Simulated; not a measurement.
How far is this ZrCl5 from the hull?

The calculation used DFT PBE, scalar-relativistic, plane waves, PAW. All cells share a 420 eV cutoff and Γ-centred k meshes spaced at most about 0.3 Å⁻¹ (about 0.25 or finer for metals, 2π included).

Formation energies are uncorrected and refer to the elements' standard structures at the same level (Cl₂ as a molecule).

All energies are static (0 K, no zero-point motion). No dispersion correction is applied, so the spacing and binding between layers, chains or molecules are poorly described (ZrCl5 P-62m, ZrCl4 P2/c).

The competitors are the elements and 4 reference phases of this chemical system (from databases or known types: ZrCl, ZrCl2, ZrCl3, ZrCl4), relaxed at the same level; other known phases may be missing.

The candidate was reached from: Mg5Pd type (P-62m).

```
Zr Cl
1.0
     8.29245    0.00000    0.00000
    -4.14623    7.18147    0.00000
     0.00000    0.00000    3.16193
Zr Cl
1 5
Direct
  0.00000 0.00000 0.00000
  0.23207 0.00000 0.50000
  0.76793 0.76793 0.50000
  0.00000 0.23207 0.50000
  0.33333 0.66667 0.00000
  0.66667 0.33333 0.00000
```

The lowest competing mixture at this composition:

```
  phase    space group             source  share of atoms  ΔE_f (eV/atom)
Cl₂ gas              -            element          0.1667           0.000
  ZrCl4  P2/c (No. 13)  Materials Project          0.8333          -1.868
```

Q: What are the hull's energy here, the candidate's formation energy and its margin?

A: The hull lies at -1.557 eV/atom, the weighted sum of the last column. The candidate has -1.070 eV/atom, which is 0.49 eV/atom above it. The candidate matches no cell in the subsets of the Crystallography Open Database and the Materials Project at hand. Such a cell could exist only far from equilibrium.
